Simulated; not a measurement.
LiNbO3 (R3c), relaxed and computed with several functionals (plane waves, PAW).

| functional | a (Å) | c (Å) | V (Å³/atom) | gap (eV) | ΔH_f (eV/atom) | B₀ by P(V) fit (GPa) | K_Hill (GPa) | G_Hill (GPa) | ε∞ | ε0 | highest Γ mode, no LO–TO term (cm⁻¹) | electron conductivity mass (mₑ) | Θ_D (K) |
|---|---|---|---|---|---|---|---|---|---|---|---|---|---|
| LDA | 5.068 | 13.688 | 10.15 | 3.49 | -2.71 | 123 | 127 | 75.2 | 5.56 | 39.6 | 890 | 1.2 | 602 |
| r²SCAN | 5.137 | 13.886 | 10.58 | 4.00 | -2.77 | 112 | 117 | 66.9 | 4.90 | 34.4 | 889 | 1.1 | 572 |
| PBE | [?] | [?] | [?] | [?] | [?] | [?] | [?] | [?] | [?] | [?] | [?] | [?] | [?] |

Q: Some entries are withheld; supply them.

A: 
- PBE, a (Å): 5.189
- PBE, c (Å): 14.015
- PBE, V (Å³/atom): 10.90
- PBE, gap (eV): 3.53
- PBE, ΔH_f (eV/atom): -2.56
- PBE, B₀ by P(V) fit (GPa): 97.9
- PBE, K_Hill (GPa): 103
- PBE, G_Hill (GPa): 54.9
- PBE, ε∞: 5.24
- PBE, ε0: 36.9
- PBE, highest Γ mode, no LO–TO term (cm⁻¹): 858
- PBE, electron conductivity mass (mₑ): 1.1
- PBE, Θ_D (K): 522

All cells were relaxed under the symmetry of their starts (and spin orders); stability against distortions was not tested throughout. Rows with no word on spin ran without spin polarisation. Scalar-relativistic: spin–orbit coupling is off unless named, which matters more the heavier the elements.

Potentials: the later of the program's two PAW sets.

The program is a plane-wave DFT code.

Formation energies count from the lowest solids of the elements computed at the same level, not from gases.
